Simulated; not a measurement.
The relaxed structure here is a generated cell of SiNi2: the first start was made by placing the elements on the sites of a structure type, and the end was not matched to a known phase here, so it may be hypothetical.

One stationary structure of SiNi$_{2}$. Space group P6/mmm (No. 191). Calculation: r2SCAN (plane waves to 500 eV, PAW, scalar-relativistic).

```cif
data_Ni2Si
_chemical_formula_sum 'Si1 Ni2'
_space_group_name_H-M_alt 'P6/mmm'
_space_group_IT_number 191
_space_group_name_Hall '-P 6 2'
_cell_length_a 3.91708
_cell_length_b 3.91708
_cell_length_c 2.44595
_cell_angle_alpha 90.000
_cell_angle_beta 90.000
_cell_angle_gamma 120.000
loop_
_atom_site_label
_atom_site_type_symbol
_atom_site_symmetry_multiplicity
_atom_site_Wyckoff_symbol
_atom_site_fract_x
_atom_site_fract_y
_atom_site_fract_z
_atom_site_occupancy
Si1 Si 1 a 0.00000 0.00000 0.00000 1
Ni1 Ni 2 d 0.33333 0.66667 0.50000 1
```

- Volume per atom = 10.83 Å³
- Density = 7.43 g/cm³
- Band gap = no gap (metallic)
- Density of states at the Fermi level = about 0.72 states/eV/atom (0.05 eV Fermi–Dirac broadening, 14×14×19 k-mesh)
- Magnetic moment = zero (the starting moments vanished)
- Shortest distances = Ni–Ni 2.26 Å; Si–Si 2.45 Å; Ni–Si 2.57 Å
- k-mesh = 14×14×19

Band energies at high-symmetry points (eV from the Fermi level; labels of this space group; no spin-orbit coupling), from −5 eV up to 2.0 eV:

| point | energies |
|---|---|
| Γ | -4.06 -2.85 -2.85 -2.85 -1.65 -1.65 -0.81 -0.81 1.24 |
| M | -4.69 -4.54 -3.30 -3.06 -3.04 -1.83 -1.64 -1.23 -0.99 -0.67 -0.64 |
| K | -3.37 -3.13 -3.13 -2.61 -2.61 -1.96 -1.29 -1.29 -0.58 -0.33 |
| A | -3.97 -3.97 -2.86 -2.86 -2.72 -2.72 -2.21 -2.21 -0.19 0.13 |
| L | -5.00 -4.47 -3.70 -3.06 -2.97 -1.65 -0.84 -0.35 -0.13 0.28 0.28 |
| H | -4.76 -4.76 -3.06 -3.06 -2.23 -1.40 -1.27 -1.27 -0.23 0.16 1.04 1.04 |

No spin polarisation in the result: the starting moments vanished. A magnetic state may lie lower.

The run could not lower the symmetry of its start; a shaken copy of this end point relaxes with r2SCAN to Pmmn (No. 59), 0.42 eV/atom lower.
